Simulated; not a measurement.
# CoW, first-principles data

CoW:
```
CELL_PARAMETERS angstrom
      0.00000     2.40994     2.40994
      2.40994     0.00000     2.40994
      2.40994     2.40994     0.00000
ATOMIC_POSITIONS crystal
  Co 0.00000 0.00000 0.00000
  W  0.50000 0.50000 0.50000
```

Space group Fm-3m (No. 225), rock salt; conventional cell a = b = c = 4.8199 Å, α = β = γ = 90.00°.

Method: PBEsol in a plane-wave PAW code. Structure relaxed to zero pressure with the same functional. Other levels are named where they apply.

Cell and energy:

```
Item                                                         Result
-----------------------------------------------------  ------------
Volume per atom                                            14.00 Å³
Density                                                 14.40 g/cm³
Formation energy from the elements (no fitted shifts)  851 meV/atom
```

Electronic structure:

```
Property                                                                   Result
------------------------------------  -------------------------------------------
Electronic character                                            metallic (no gap)
Density of states at the Fermi level  1.5 states/eV per atom (mean over ±0.08 eV)
Gap with spin–orbit coupling                                      none (metallic)
```

Magnetism:

```
Property                                           Value
--------------  ----------------------------------------
Magnetic order  non-magnetic (starting moments vanished)
```

Mechanics:

```
Item                                                                    Value
-------------------------------------  --------------------------------------
Bulk modulus (Birch–Murnaghan fit)                                    256 GPa
Pressure derivative B′                                                    4.4
Elastic constants (relaxed ions, GPa)       C11 = 403, C12 = 183, C44 = -25.3
Mechanical stability                   unstable (C has a negative eigenvalue)
```

Phonons:

```
Item                                            Value
-----------------------------  ----------------------
Highest zone-centre frequency                20.8 meV
Zone-centre stability          no imaginary mode at Γ
```

The start of the workflow was typed in or built on a structure type; neither database checked (COD, Materials Project) lists it. Whether it is the stable phase at ambient conditions was not checked. The cell was relaxed with PBEsol under the symmetry of its start. The workflow began spin-polarised and lost its moments. Its formation energy is positive at this level, so the cell may be metastable or incomplete. As this level gives no gap, shear constants depend on the k-mesh and smearing (Fermi–Dirac, 0.1 eV here). As this level gives no gap, phonon frequencies hold no LO–TO term and depend on the k-mesh and smearing (Fermi–Dirac, 0.1 eV here). The references are the lowest solids computed at this level, not always the standard phases. Spin–orbit coupling is left out wherever it is not named.

Potentials: the earlier of the program's two PAW sets. The files were generated under PBE; for other functionals the program regenerates the frozen cores, and for LDA and PBEsol the local potential too.
